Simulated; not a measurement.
**Polymorphs and borrowed structures of Sr2MgH6**

Sr2MgH6 was placed in 5 structures, taken from a database of computed structures, borrowed from other compounds or built from prototypes, and relaxed with PBEsol and then r2SCAN+rVV10 in a plane-wave code, symmetry kept. Energies are static, from a final single point; gaps are the least over its mesh and special points. Computed values for non-magnetic cells; some structures come from databases, others from prototypes and may be hypothetical.

```csv
start,ends in,volume (Å³/atom),"energy, r2SCAN+rVV10 (meV/atom)","gap, r2SCAN+rVV10 (eV)",shaken (PBEsol)
Li2ZrF6 type (No. 162),P-31m,14.71,229,2.43,not tested
V2CdO6 type (No. 12),C2/m,12.27,142,2.38,not tested
database cell P-3m1 (9 atoms),P-3m1,11.92,0,3.30,not tested
V2CuO6 type (No. 2),P-3m1,12.91,105,unsettled,not tested
Ba2ZnF6 type (No. 139),I4/mmm,12.39,10,2.85,not tested
```
Energies count from the lowest cell; the last column tells what a randomly displaced small cell does when relaxed without symmetry, which tests only the distortions that fit it.

Of the symmetric cells the lowest is the one started from database cell P-3m1 (9 atoms), which ends in P-3m1 (No. 164), 10 meV an atom below the next (Ba2ZnF6 type (No. 139)). Other structures, not tried here, could lie lower.

The cells in order of energy (the first three):
- database cell P-3m1 (9 atoms): P-3m1, 11.92 Å³ an atom. Sr has 12 H at 2.55–2.73 Å; Mg has 6 H at 1.94 Å; H has 1 Mg at 1.94 Å and 4 Sr at 2.55–2.73 Å.
- Ba2ZnF6 type (No. 139): I4/mmm, 12.39 Å³ an atom. Sr has 8 H at 2.40–2.78 Å; Mg has 6 H at 1.87–1.94 Å; H has 1 Mg at 1.87 Å and 4 Sr at 2.78 Å; H has 2 Mg at 1.94 Å; H has 4 Sr at 2.40 Å.
- V2CuO6 type (No. 2): P-3m1, 12.91 Å³ an atom. Around Sr lie 7 H at 2.40–2.49 Å; around Mg lie 8 H at 1.82–2.37 Å; around H lie 1 Mg at 1.82 Å and 3 Sr at 2.40–2.41 Å; around H lie 3 Mg at 2.37 Å; around H lie 4 Sr at 2.47–2.49 Å.

The lowest symmetric cell:
```
Sr Mg H
1.0
     5.44913    0.00000    0.00000
    -2.72457    4.71909    0.00000
     0.00000    0.00000    4.17040
Sr Mg H
2 1 6
Cartesian
  2.7246 1.5730 1.1015
  0.0000 3.1461 3.0689
  0.0000 0.0000 0.0000
  2.7246 3.0491 3.1878
  4.0029 0.8350 3.1878
  1.4462 0.8350 3.1878
  0.0000 1.6700 0.9826
  -1.2783 3.8841 0.9826
  1.2783 3.8841 0.9826
```

The runs are scalar-relativistic, without spin-orbit coupling.

Wall-clock times with 9 atoms in the input: r2SCAN+rVV10 single point (5 runs), 6.1 to 19 s each; PBEsol relaxation (5 runs), 5.8 to 72 s each; r2SCAN+rVV10 relaxation (5 runs), 22 to 71 s each. They ran on 4 threads of various Arm Neoverse and Intel Xeon processors. Launch command: `dft run input.yaml --threads 4 --pin off --max-ram 4608MiB --backend cpu --events-out ev --progress --plain --runs-dir out`. Each time covers all that its run computed. The hosts were shared, so the times are rough. The program was a development build.
